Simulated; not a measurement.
Polymorphs of SnC, each relaxed with the unnamed program at the PBEsol level (PAW):

A: CsCl type (Pm-3m)
a = b = c = 3.056 Å, α = β = γ = 90.00°

| atom | site | symmetry | x | y | z |
|---|---|---|---|---|---|
| Sn | 1a | m-3m | 0.0000 | 0.0000 | 0.0000 |
| C | 1b | m-3m | 0.5000 | 0.5000 | 0.5000 |

B: wurtzite (P6_3mc)
a = 3.553 Å, b = 3.553 Å, c = 5.818 Å, α = 90.00°, β = 90.00°, γ = 120.00°

```csv
atom,site,symmetry,x,y,z
Sn,2b,3m.,0.3333,0.6667,0.0003
C,2b,3m.,0.6667,0.3333,0.1247
```

Task: Rank these by energy per atom at 0 K (lowest first), as PBEsol gives it.

Result: B (+0 meV/atom), A (+1256 meV/atom)

Task: Give each one's gap.

Result: A no gap; B 0.96 eV.

Constructed cells (a structure type filled with these elements, in neither database checked): A. Typed or built starts, not in the databases checked: B. Unstable at this level: A. All cells were relaxed under the symmetry of their starts (and spin orders); stability against distortions was not tested throughout. Spin–orbit coupling is left out wherever it is not named.

Energies hold the estimated change up to a 700 eV cutoff; steps of a few meV lie near the error of the meshes.

Potentials: the earlier of the program's two PAW sets. The files were generated under PBE; for other functionals the program regenerates the frozen cores, and for LDA and PBEsol the local potential too.
